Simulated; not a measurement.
One stationary structure of TaN. Calculation: PBE (plane waves to 420 eV, PAW, scalar-relativistic).

```xyz
2
Lattice="0.0000 2.2081 2.2081 2.2081 0.0000 2.2081 2.2081 2.2081 0.0000" Properties=species:S:1:pos:R:3 pbc="T T T"
N      0.0000     0.0000     0.0000
Ta     2.2081     2.2081     2.2081
```

Problem. Determine the symmetry and give the standard cell with its independent sites.

Solution. Space group Fm-3m (No. 225); a = b = c = 4.4161 Å, α = β = γ = 90.00°

| atom | site | symmetry | x | y | z |
|---|---|---|---|---|---|
| N | 4a | m-3m | 0.0000 | 0.0000 | 0.0000 |
| Ta | 4b | m-3m | 0.5000 | 0.5000 | 0.5000 |

This is the rock salt type.

Problem. Give the shortest distances between elements (the closest pairs, up to four, under 3.6 Å).

Solution. N–Ta 2.21 Å; N–N 3.12 Å; Ta–Ta 3.12 Å.

The volume per atom is 10.77 Å³ and the density comes out as 15.04 g/cm³. The band gap is zero (metallic) and the density of states at the Fermi level is about 0.46 states/eV/atom (0.05 eV Fermi–Dirac broadening, 18×18×18 k-mesh).

No spin polarisation in the result.

The run could not lose the symmetry of its start.
